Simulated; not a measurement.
ZnSnP2:
```xyz
8
Lattice="-2.8346 2.8346 5.6726 2.8346 -2.8346 5.6726 2.8346 2.8346 -5.6726" Properties=species:S:1:pos:R:3 pbc="T T T"
Zn     0.0000     2.8346     2.8363
Zn     0.0000     0.0000     0.0000
Sn     2.8346     0.0000     2.8363
Sn     0.0000     0.0000     5.6726
P      1.3173     1.4173     1.4181
P     -1.4173     1.5173     4.2544
P      1.5173     1.4173     7.0907
P      4.2518     1.3173    -1.4181
```

Relaxed with HSE06. Special points in fractions of this cell's reciprocal vectors: Γ (0.000, 0.000, 0.000); X (0.000, 0.000, 0.500); P (0.250, 0.250, 0.250); N (0.000, 0.500, 0.000); M (0.500, 0.500, -0.500); S (0.312, 0.688, -0.312); S0 (-0.312, 0.312, 0.312); R (-0.125, 0.125, 0.500); G (0.500, 0.500, -0.125).

### Question
List the band energies nearest the valence-band maximum at these points for HSE06 (plane waves, PAW).

### Answer
In eV from the valence-band maximum; about four levels below and three above (degenerate sets whole), none deeper than 8.9 eV; points with the same levels are listed once.

| k | below | above |
|---|---|---|
| Γ | -2.64 -2.64 0.00 0.00 0.00 | 1.68 2.08 2.46 |
| X | -1.14 -1.14 -0.86 -0.86 | 1.95 1.95 3.75 3.75 |
| P | -1.14 -1.14 -1.10 -1.10 | 2.51 2.51 3.59 3.59 |
| N | -2.46 -1.99 -1.50 -1.04 | 3.36 3.49 3.60 |
| M | -1.78 -1.78 -1.46 -1.46 | 2.07 2.07 2.18 2.18 |
| S | -2.29 -2.03 -1.15 -0.98 | 2.35 3.18 3.50 |
| R | -1.25 -1.25 -1.14 -1.14 | 2.30 2.30 4.33 4.33 |

Space group I-42d (chalcopyrite). Symmetry was held in the HSE06 relaxation. The hybrid was solved on a coarse mesh, the path and, where they were found, the r²SCAN edge points; its band edges are the extreme levels among these. Scalar-relativistic: spin–orbit coupling is off unless named, which matters more the heavier the elements.

Potentials: the later of the program's two PAW sets.
